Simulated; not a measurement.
A starting guess for YTaN$_{3}$:

```xyz
10
Lattice="2.8702 1.6571 4.6854 -2.8702 1.6571 4.6854 0.0000 -3.3142 4.6854" Properties=species:S:1:pos:R:3 pbc="T T T"
Y      0.0000     0.0000     7.5309
Y      0.0000     0.0000     0.5028
Ta     0.0000     0.0000    11.0184
Ta     0.0000     0.0000     3.9903
N     -0.2929    -1.6618     3.1019
N      1.5856     0.5773     3.1019
N     -1.2927     1.0845     3.1019
N     -1.5774    -0.5726     5.4446
N      0.2929     1.6524     5.4446
N      1.2846    -1.0798     5.4446
```

Q: What pressure and largest force component does DFT-r²SCAN with PAW potentials find here?

A: -3.0 GPa and 2.65 eV/Å.

Q: Cell and atoms are relaxed under the start's symmetry. What changes?

A: The volume shrinks by 4.3 % and the energy changes by -130 meV/atom; space group R3c. Structure at the end of this first relaxation, on a coarse k-mesh:
```xyz
10
Lattice="2.8084 1.6215 4.6822 -2.8084 1.6215 4.6822 0.0000 -3.2429 4.6822" Properties=species:S:1:pos:R:3 pbc="T T T"
Y      0.0000     0.0000     7.3513
Y      0.0000     0.0000     0.3280
Ta     0.0000     0.0000    11.1303
Ta     0.0000     0.0000     4.1070
N     -0.4996    -1.6660     3.1182
N      1.6926     0.4003     3.1182
N     -1.1930     1.2657     3.1182
N     -1.6155    -0.3558     5.4593
N      0.4996     1.5769     5.4593
N      1.1158    -1.2211     5.4593
```

The start of the workflow was typed in or built on a structure type; neither database checked (COD, Materials Project) lists it. Whether it is the stable phase at ambient conditions was not checked. The r²SCAN relaxation kept the symmetry of its start; its stability against distortions is not shown here. No spin polarisation was allowed. Spin–orbit coupling is left out wherever it is not named.

Potentials: the earlier of the program's two PAW sets. The files were generated under PBE; for other functionals the program regenerates the frozen cores, and for LDA and PBEsol the local potential too.
